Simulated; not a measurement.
**IrRh, first-principles data**

IrRh:
```
CELL_PARAMETERS angstrom
      1.35159     0.78034     4.40959
     -1.35159     0.78034     4.40959
      0.00000    -1.56068     4.40959
ATOMIC_POSITIONS crystal
  Ir 0.00000 0.00000 0.00000
  Rh 0.50000 0.50000 0.50000
```

Space group R-3m (No. 166); conventional cell a = 2.7032 Å, b = 2.7032 Å, c = 13.2288 Å, α = 90.00°, β = 90.00°, γ = 120.00°.

Method: plane-wave PAW r²SCAN. Geometry: relaxed at this level of theory. Other levels are named where they apply.

**Cell and energy**

| Property | Value |
|---|---|
| Volume per atom | 13.95 Å³ |
| Density | 17.56 g/cm³ |
| Formation energy from the elements (no fitted shifts) | -23 meV/atom |

**Electronic structure**

| Property | Value |
|---|---|
| Electronic character | metallic (no gap) |
| Density of states at the Fermi level | 1.1 states/eV per atom (mean over ±0.08 eV) |
| Gap with spin–orbit coupling | none (metallic) |

**Mechanics**

| Item | Result |
|---|---|
| Bulk modulus (Birch–Murnaghan fit) | 3300 kbar |
| Pressure derivative B′ | 5.1 |

**Phonons**

| Property | Result |
|---|---|
| Highest zone-centre frequency | 27.5 meV |
| Zone-centre stability | no imaginary mode at Γ |

**Charges**

| Quantity | Result |
|---|---|
| Bader charges | Ir -0.10, Rh +0.10 e |

The first step of the workflow began from a Materials Project structure, measured or hypothetical; the Crystallography Open Database copy checked does not list it. With Ir and Rh taken as one species the cell has the higher symmetry Fm-3m, so it may be an ordered model of a mixed-site phase. Whether it is the stable phase at ambient conditions was not checked. The r²SCAN relaxation kept the symmetry of its start. No spin polarisation was allowed. As this level gives no gap, phonon frequencies hold no LO–TO term and depend on the k-mesh and smearing (Fermi–Dirac, 0.1 eV here). Axis ratios of metals converge slowly with the k-mesh, so a and c are less sure than the volume. The references are the lowest solids computed at this level, not always the standard phases. Scalar-relativistic: spin–orbit coupling is off unless named, which matters more the heavier the elements.

Potentials: the later of the program's two PAW sets.
